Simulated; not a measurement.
Values for one crystal, relaxed and computed with plane-wave PAW PBEsol; other levels are named.

- Volume per atom: 12.22 Å³
- Electronic character: metallic (no gap)
- Formation energy from the elements (no fitted shifts): -993 meV/atom
- Hill bulk and shear moduli: 249 and 191 GPa
- Poisson's ratio: 0.19
- Density of states at the Fermi level: 0.13 states/eV per atom (mean over ±0.08 eV)
- Highest zone-centre frequency: 455 cm⁻¹

**Question.** Which of these materials gives this?
(A) ReC, CsCl type
(B) BeTe, rock salt
(C) HfC, rock salt
(D) CdTe, rock salt

**Answer.** C, HfC, rock salt

Space group Fm-3m (rock salt). The cell was relaxed with PBEsol under the symmetry of its start. No spin polarisation was allowed. As this level gives no gap, shear constants depend on the k-mesh and smearing (Fermi–Dirac, 0.1 eV here). As this level gives no gap, phonon frequencies hold no LO–TO term and depend on the k-mesh and smearing (Fermi–Dirac, 0.1 eV here). The references are the lowest solids computed at this level, not always the standard phases. Spin–orbit coupling is left out wherever it is not named.

Potentials: the earlier of the program's two PAW sets. The files were generated under PBE; for other functionals the program regenerates the frozen cores, and for LDA and PBEsol the local potential too.
